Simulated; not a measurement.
Ag2O (Pn-3m), relaxed and computed with several functionals (plane waves, PAW). Much of their spread follows the volume that each gives.

```json
[
 {"functional": "PBEsol", "V (Å³/atom)": "17.37", "B₀ by P(V) fit (GPa)": "87.7"},
 {"functional": "LDA", "V (Å³/atom)": "16.62", "B₀ by P(V) fit (GPa)": "103"},
 {"functional": "HSE06", "V (Å³/atom)": "18.32", "B₀ by P(V) fit (GPa)": "72.4"},
 {"functional": "PBE", "V (Å³/atom)": "18.57", "B₀ by P(V) fit (GPa)": "?"}
]
```

Task: Fit a straight line to ln B₀ against ln V and predict the withheld value.

Result: Least squares on the 3 shown rows: ln B₀ = -3.62 × ln V + (14.809), with a scatter of 0 %. For PBE this gives 68.9. The run itself gave 70.0, close to the line. PBE's volume lies beyond the fitted range, and three rows are too few for their scatter to tell how far such a prediction can be trusted.

Unstable at this level: Ag2O, Pn-3m (Ag on 4c, O on 2a) with PBEsol; Ag2O, Pn-3m (Ag on 4c, O on 2a) with LDA. All cells were relaxed under the symmetry of their starts (and spin orders); stability against distortions was not tested throughout. Rows with no word on spin ran without spin polarisation. Spin–orbit coupling is left out wherever it is not named.

Potentials: the later of the program's two PAW sets.

The program is a plane-wave DFT code.
